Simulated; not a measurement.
ZnS:
```yaml
crystal:
  lattice:
    - [3.73813, 0.00000, 0.00000]
    - [-1.86906, 3.23731, 0.00000]
    - [0.00000, 0.00000, 6.14304]
  atoms:
    - { symbol: Zn, position: [0.33333, 0.66667, 0.00059] }
    - { symbol: Zn, position: [0.66667, 0.33333, 0.50059] }
    - { symbol: S, position: [0.33333, 0.66667, 0.37441] }
    - { symbol: S, position: [0.66667, 0.33333, 0.87441] }
```

Tensor components refer to the Cartesian frame of this cell.

Problem. Give the high-frequency dielectric tensor and the Born effective charge tensors of the independent atoms from DFPT, DFT-LDA with PAW potentials.

Solution. 
ε∞:
```
6.06  0.00  0.00
0.00  6.06  0.00
0.00  0.00  6.22
```
Z* of atom 1 (Zn), rows: field, columns: displacement, in e:
```
1.83  0.00  0.00
0.00  1.83  0.00
0.00  0.00  1.94
```
Z* of atom 3 (S), rows: field, columns: displacement, in e:
```
-1.83   0.00   0.00
 0.00  -1.83   0.00
 0.00   0.00  -1.94
```

Space group P6_3mc (wurtzite). Symmetry was held in the LDA relaxation.

Potentials: the earlier of the program's two PAW sets. The files were generated under PBE; for other functionals the program regenerates the frozen cores, and for LDA and PBEsol the local potential too.
